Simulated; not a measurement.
The relaxed structure here is a generated cell of Si2Mo: the first start was made by placing the elements on the sites of a structure type, and the end was not matched to a known phase here, so it may be hypothetical. Known forms of Si2Mo include space group No. 139.

One stationary structure of Si2Mo. Calculation: PBEsol (plane waves to 420 eV, PAW, scalar-relativistic).

```
CELL_PARAMETERS angstrom
      4.07513     0.00000     0.00000
      0.00000     3.17536     0.00000
     -1.39578     0.00000     6.34384
ATOMIC_POSITIONS crystal
  Si 0.13076 0.25000 0.13844
  Si 0.86924 0.75000 0.86156
  Si 0.75802 0.25000 0.52877
  Si 0.24198 0.75000 0.47123
  Mo 0.33503 0.25000 0.78666
  Mo 0.66497 0.75000 0.21334
```

Q: Determine the symmetry and give the standard cell with its independent sites.

A: Space group P2₁/m (No. 11); a = 4.075 Å, b = 3.175 Å, c = 6.496 Å, α = 90.00°, β = 102.41°, γ = 90.00°

```json
[
 {"atom": "Si", "site": "2e", "symmetry": "m", "x": "0.1308", "y": "0.2500", "z": "0.1384"},
 {"atom": "Si", "site": "2e", "symmetry": "m", "x": "0.2420", "y": "0.7500", "z": "0.4712"},
 {"atom": "Mo", "site": "2e", "symmetry": "m", "x": "0.3350", "y": "0.2500", "z": "0.7867"}
]
```

Q: Give the shortest distances between elements (the closest pairs, up to four, under 3.6 Å).

A: Si–Si 2.46 Å; Mo–Si 2.56 Å; Mo–Mo 3.18 Å.

| Quantity | Result |
|---|---|
| Volume per atom | 13.68 Å³ |
| Band gap | zero (metallic) |
| Density of states at the Fermi level | about 0.44 states/eV/atom (0.05 eV Fermi–Dirac broadening, 12×15×8 k-mesh) |

No spin polarisation in the result.

The run could not lose the symmetry of its start: the end is stationary, and may be a saddle point rather than a minimum.

It was reached from a disturbed copy of a Cmcm (No. 63) cell (AFLOW prototype A2B_oC12_63_2c_c (C49, as in ZrSi2)), against which it lies -0.04 eV/atom.
